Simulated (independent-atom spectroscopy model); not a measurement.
**Microprobe k-ratios of V₃As**

Material: V₃As, density 7.235 g/cm³ (from a DFT-relaxed cell). k-ratios are calculated against notional pure-element standards by Monte Carlo with 8000 tracks; absorption is included, secondary fluorescence is not, and H to Be give no line.

Beam 20 keV at normal incidence, take-off angle 40°.

```csv
line,mass share (%),k-ratio,k / mass fraction,escaping fraction,mean depth (nm)
V Kα,67.1,0.669,1.00,0.94,360
As Lα,32.9,0.191,0.58,0.36,420
```

Run: 1.2 s of CPU time on 1 thread of Intel(R) Xeon(R) Processor @ 2.60GHz (shared host), peak memory 0.87 GiB. The time includes the standards where they had not yet been cached.
